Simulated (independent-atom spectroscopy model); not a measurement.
Calculated for a thin film: kinematic factor at the mean atomic weight, Rutherford cross section in the laboratory frame with L'Ecuyer screening, area = atoms × cross section. Energy loss, isotope splitting and nuclear resonances are left out, resolution is ideal, and atoms about as light as the ion give no peak. Conditions: 1.5 MeV ⁴He ions, scattering angle 170°.

Q: Which composition gives this spectrum?

```
energy (keV)  relative intensity
        1316                60.0
        1360               100.0
```

In this model the signal per atom, relative to the largest, is 0.600 for the peak at 1316, 1.00 for the peak at 1360.

A. DySb
B. Dy₂Sb₅
C. Dy₂Sb
D. Dy₅Sb₃

A: A. Assignments: 1316 Sb, 1360 Dy. Intensity over signal per atom gives Sb 60.0/0.600 ≈ 100, Dy 100.0/1.00 ≈ 100, in the ratio 1 : 1.
